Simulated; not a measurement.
Values for one crystal, relaxed and computed with PBEsol in a plane-wave PAW code; other levels are named.

| Item | Result |
|---|---|
| Volume per atom | 26.80 Å³ |
| Band gap | 0.38 eV (indirect) |
| Gap with spin–orbit coupling | 0.14 eV |
| Pressure derivative B′ | 5.4 |
| Formation energy from the elements (no fitted shifts) | -0.14 eV/atom |
| Hill bulk and shear moduli | 47.0 and 14.0 GPa |
| Electron effective mass | 0.21, 0.21, 0.44 mₑ (principal values) |

### Question
Which of these materials gives this?
A. AgI, rock salt
B. AlN, rock salt
C. MgS, rock salt
D. NaCl, rock salt

### Answer
A, AgI, rock salt

Space group Fm-3m (rock salt). This is a known high-pressure phase of the composition, computed here at zero pressure and temperature. The PBEsol relaxation kept the symmetry of its start; whether a distortion lowers the energy is not shown. No spin polarisation was allowed. The references are the lowest solids computed at this level, not always the standard phases. Scalar-relativistic: spin–orbit coupling is off unless named, which matters more the heavier the elements.

Potentials: the earlier of the program's two PAW sets. The files were generated under PBE; for other functionals the program regenerates the frozen cores, and for LDA and PBEsol the local potential too.
